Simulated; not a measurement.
Given:

BaZrS3:
```
CELL_PARAMETERS angstrom
      7.12908     0.00000     0.00000
      0.00000    10.02557     0.00000
      0.00000     0.00000     7.03879
ATOMIC_POSITIONS crystal
  Ba 0.04648 0.25000 0.00982
  Ba 0.95352 0.75000 0.99018
  Ba 0.45352 0.75000 0.50982
  Ba 0.54648 0.25000 0.49018
  Zr 0.00000 0.00000 0.50000
  Zr 0.50000 0.00000 0.00000
  Zr 0.50000 0.50000 0.00000
  Zr 0.00000 0.50000 0.50000
  S  0.99417 0.25000 0.56279
  S  0.00583 0.75000 0.43721
  S  0.50583 0.75000 0.06279
  S  0.49417 0.25000 0.93721
  S  0.21142 0.96716 0.78853
  S  0.78858 0.03284 0.21147
  S  0.28858 0.03284 0.28853
  S  0.71142 0.96716 0.71147
  S  0.71142 0.53284 0.71147
  S  0.28858 0.46716 0.28853
  S  0.78858 0.46716 0.21147
  S  0.21142 0.53284 0.78853
```

This is the r²SCAN-relaxed structure. x, y and z are the axes in which the lattice vectors are written.

Task: All from the unnamed program at the r²SCAN level (PAW), unless another level is named. Give the Debye temperature from the elastic constants.

Result: 330 K.

Task: Predict the highest zone-centre frequency (without LO–TO term).

Result: 52.3 meV.

Task: Predict the elastic constants (relaxed ions, GPa).

Result: C11 = 116, C22 = 140, C33 = 109, C12 = 43.5, C13 = 62.6, C23 = 54.7, C44 = 35.9, C55 = 44.4, C66 = 38.5.

Space group Pnma. Symmetry was held in the r²SCAN relaxation. The run is not spin-polarised. Scalar-relativistic: spin–orbit coupling is off unless named, which matters more the heavier the elements.

Potentials: the later of the program's two PAW sets.
